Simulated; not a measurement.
A starting guess for ReSe₂:

```yaml
crystal:
  lattice:
    - [0.00000, 3.16672, 3.16672]
    - [3.16672, 0.00000, 3.16672]
    - [3.16672, 3.16672, 0.00000]
  atoms:
    - { symbol: Re, position: [0.00000, 0.00000, 0.00000] }
    - { symbol: Se, position: [0.25000, 0.25000, 0.25000] }
    - { symbol: Se, position: [0.75000, 0.75000, 0.75000] }
```

Question: What pressure does the unnamed program at the PBE level (PAW) find here?

Answer: -12.6 GPa.

Question: Cell and atoms are relaxed under the start's symmetry. What changes?

Answer: The volume shrinks by 11.5 % and the energy changes by -110 meV/atom; space group Fm-3m. Structure at the end of this first relaxation, on a coarse k-mesh:
```yaml
crystal:
  lattice:
    - [0.00000, 3.03994, 3.03994]
    - [3.03994, 0.00000, 3.03994]
    - [3.03994, 3.03994, 0.00000]
  atoms:
    - { symbol: Re, position: [0.00000, 0.00000, 0.00000] }
    - { symbol: Se, position: [0.25000, 0.25000, 0.25000] }
    - { symbol: Se, position: [0.75000, 0.75000, 0.75000] }
```

The cell is a constructed one: a structure type filled with these elements; neither database checked (COD, Materials Project) lists it. COD files the formula under space group No. 2, so this cell is another polymorph or a model. Whether it is the stable phase at ambient conditions was not checked. The PBE relaxation kept the symmetry of its start; whether a distortion lowers the energy is not shown. The run is not spin-polarised. Spin–orbit coupling is left out wherever it is not named.

Potentials: the later of the program's two PAW sets.
